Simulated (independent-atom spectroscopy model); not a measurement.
X-ray reflectivity of GaAs / Ag / Fe / VO₂ / Si

Calculated: specular X-ray reflectivity by Parratt recursion with Névot-Croce roughness and Henke factors; no beam divergence or background; θ is the grazing angle of incidence, not 2θ. Photon energy 8047.8 eV; layers from the top.

```csv
layer,density (g/cm³),thickness (nm),roughness of its top (nm)
GaAs,5.05,20.2,0.54
Ag,9.16,1.91,0.49
Fe,7.01,15.9,0.47
VO₂,3.91,43.9,0.68
Si,2.33,substrate,0.92
```

| θ (°) | log₁₀ R |
| --- | --- |
| 0.06 | -0.01 |
| 0.07 | -0.01 |
| 0.08 | -0.01 |
| 0.09 | -0.01 |
| 0.1 | -0.01 |
| 0.11 | -0.01 |
| 0.12 | -0.01 |
| 0.13 | -0.01 |
| 0.14 | -0.01 |
| 0.15 | -0.02 |
| 0.16 | -0.02 |
| 0.17 | -0.02 |
| 0.18 | -0.02 |
| 0.19 | -0.02 |
| 0.2 | -0.02 |
| 0.21 | -0.03 |
| 0.22 | -0.03 |
| 0.23 | -0.03 |
| 0.24 | -0.03 |
| 0.25 | -0.04 |
| 0.26 | -0.04 |
| 0.27 | -0.05 |
| 0.28 | -0.06 |
| 0.29 | -0.08 |
| 0.3 | -0.10 |
| 0.31 | -0.14 |
| 0.32 | -0.24 |
| 0.33 | -0.48 |
| 0.34 | -1.07 |
| 0.35 | -0.95 |
| 0.36 | -0.61 |
| 0.37 | -0.51 |
| 0.38 | -0.51 |
| 0.39 | -0.58 |
| 0.4 | -0.74 |
| 0.41 | -0.99 |
| 0.42 | -1.24 |
| 0.43 | -1.39 |
| 0.44 | -1.58 |
| 0.45 | -1.90 |

The reflectivity stays below one half from 0.33° on. Away from its ends the grid shows 1 minimum deeper than 0.02 in log₁₀ R, and log₁₀ R is -1.9 at 0.45°.
